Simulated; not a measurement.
# Energy landscape near a TlI structure

All numbers below come from an electronic-structure code, DFT PBE, scalar-relativistic, plane waves, PAW.

Cutoff 420 eV; k points 6×6×6 on the computed 4-atom cell (Γ-centred); Gaussian smearing, width 0.02 eV; no spin polarisation.

Reference cell:

```
CELL_PARAMETERS angstrom
2.29100 -6.46000 0.00000
2.29100 6.46000 0.00000
0.00000 0.00000 5.25100
ATOMIC_POSITIONS crystal
Tl 0.60800 0.39200 0.25000
Tl 0.39200 0.60800 0.75000
I 0.86670 0.13330 0.25000
I 0.13330 0.86670 0.75000
```

Each variant moves atoms of this cell by the vectors given, if any (Å), and then applies a symmetric strain (tensor components, Cartesian axes). The reference cell isn't relaxed at this level. Energies are per atom at zero smearing, counted from the lowest variant. Pressure is positive in compression.

1. strain (xx yy zz yz xz xy, %) 3.96 4.52 4.81 2.00 0.00 0.00; moves: Tl1 (0.000, -0.172, -0.239); Tl2 (0.000, 0.079, 0.035); I3 (0.000, 0.285, 0.010); I4 (0.000, -0.191, 0.194)
2. strain (xx yy zz yz xz xy, %) -0.69 -8.88 0.93 0.00 0.25 0.00; moves: Tl1 (0.000, -0.043, 0.000); Tl2 (0.000, -0.040, 0.000); I3 (0.000, -0.087, 0.000); I4 (0.000, 0.170, 0.000)
3. strain (xx yy zz yz xz xy, %) -5.64 4.03 -4.29 0.00 0.00 0.00; moves: Tl1 (0.000, 0.111, 0.000); Tl2 (0.000, -0.111, 0.000); I3 (0.000, -0.087, 0.000); I4 (0.000, 0.087, 0.000)
4. strain (xx yy zz yz xz xy, %) -2.46 9.35 3.15 0.00 0.00 0.00; moves: Tl1 (0.027, 0.014, 0.000); Tl2 (0.027, -0.014, 0.000); I3 (-0.027, -0.013, 0.000); I4 (-0.027, 0.013, 0.000)
5. strain (xx yy zz yz xz xy, %) 3.04 3.87 2.35 0.43 0.14 1.00; moves: Tl1 (-0.070, -0.009, 0.049); Tl2 (0.065, 0.002, -0.073); I3 (-0.059, 0.087, -0.012); I4 (0.064, -0.081, 0.036)
6. strain (xx yy zz yz xz xy, %) -4.54 -2.86 2.30 0.00 0.00 0.00; moves: Tl1 (0.000, -0.075, 0.000); Tl2 (0.000, 0.075, 0.000); I3 (0.000, -0.199, 0.000); I4 (0.000, 0.199, 0.000)

```json
{"result": "A", "ΔE (meV/atom)": "0.0", "P (GPa)": "-0.25", "largest force (eV/Å)": "0.10", "gap on mesh (eV)": "2.37"}
{"result": "B", "ΔE (meV/atom)": "41.7", "P (GPa)": "0.56", "largest force (eV/Å)": "0.77", "gap on mesh (eV)": "2.41"}
{"result": "C", "ΔE (meV/atom)": "74.1", "P (GPa)": "3.30", "largest force (eV/Å)": "0.34", "gap on mesh (eV)": "1.68"}
{"result": "D", "ΔE (meV/atom)": "80.3", "P (GPa)": "3.83", "largest force (eV/Å)": "0.26", "gap on mesh (eV)": "1.85"}
{"result": "E", "ΔE (meV/atom)": "38.9", "P (GPa)": "2.58", "largest force (eV/Å)": "0.25", "gap on mesh (eV)": "1.85"}
{"result": "F", "ΔE (meV/atom)": "12.4", "P (GPa)": "-0.18", "largest force (eV/Å)": "0.11", "gap on mesh (eV)": "2.03"}
```

Problem. Which variant gave which result?

Solution. A is 5, B is 1, C is 3, D is 2, E is 6, F is 4.

Spin-orbit coupling is left out, which matters for the bands of heavy elements.

Timing: 6 timed runs behind this (PBE single point; inputs of 4 atoms) needed 11 to 47 s of wall time each (median 25 s), on one thread (processor not recorded). The program was a development build.
